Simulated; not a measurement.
Rb₂ScInCl₆ in space group Fm-3m (No. 225; Rb on 8c, Sc on 4a, In on 4b, Cl on 24e) at seven volumes, plane-wave PAW r²SCAN, atoms relaxed at each in a fixed cubic cell. One row is withheld.

| V (Å³/atom) | P (GPa) |
|---|---|
| 29.721 | 2.48 |
| 30.701 | ? |
| 31.680 | 0.67 |
| 32.660 | 0.00 |
| 33.640 | -0.56 |
| 34.620 | -1.02 |
| 35.600 | -1.40 |

Fit the shown pressures and predict the withheld one.

P = (3/2)B₀(x^(7/2) − x^(5/2))[1 + (3/4)(B′ − 4)(x − 1)] with x = (V₀/V)^(2/3). Least squares on the six rows gives V₀ = 32.656 Å³/atom, B₀ = 20.4 GPa, B′ = 5.37. At V = 30.701, x = 1.0420 and P = 1.49 GPa. The run itself gave 1.49 GPa.

The first step of the workflow began from a Materials Project structure, measured or hypothetical; the Crystallography Open Database copy checked does not list it. Its standing as an ambient phase is unchecked. The cell was relaxed with r²SCAN under the symmetry of its start; its stability against distortions is not shown here. No spin polarisation was allowed.

Potentials: the later of the program's two PAW sets.
